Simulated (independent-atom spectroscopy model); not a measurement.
# X-ray reflectivity of ZrO₂ / MgO

Simulated: specular X-ray reflectivity by Parratt recursion with Névot-Croce roughness and Henke factors; no beam divergence or background; θ is the grazing angle of incidence, not 2θ. Photon energy 10000 eV; layers from the top.

```tsv
layer	density (g/cm³)	thickness (nm)	roughness of its top (nm)
ZrO₂	4.89	6.03	0.2
MgO	3.58	substrate	0.35
```

(θ (°), log₁₀ R): (0.100, -0.01), (0.150, -0.02), (0.200, -0.03), (0.250, -0.66), (0.300, -1.08), (0.350, -1.40), (0.400, -1.70), (0.450, -2.00), (0.500, -2.30), (0.550, -2.59), (0.600, -2.85), (0.650, -3.04), (0.700, -3.13), (0.750, -3.17), (0.800, -3.21), (0.850, -3.26), (0.900, -3.34), (0.950, -3.44), (1.000, -3.57), (1.050, -3.73), (1.100, -3.89), (1.150, -4.05), (1.200, -4.17), (1.250, -4.23), (1.300, -4.25), (1.350, -4.25), (1.400, -4.26), (1.450, -4.29), (1.500, -4.34), (1.550, -4.42), (1.600, -4.53), (1.650, -4.65), (1.700, -4.77), (1.750, -4.88), (1.800, -4.95), (1.850, -4.98), (1.900, -4.99), (1.950, -4.99), (2.000, -5.00), (2.050, -5.03), (2.100, -5.08), (2.150, -5.15), (2.200, -5.24), (2.250, -5.34), (2.300, -5.43), (2.350, -5.50), (2.400, -5.55), (2.450, -5.58), (2.500, -5.59), (2.550, -5.60)

The reflectivity stays below one half from 0.25° on. Away from its ends the grid shows no minima deeper than 0.02 in log₁₀ R, and log₁₀ R is -5.6 at 2.55°.
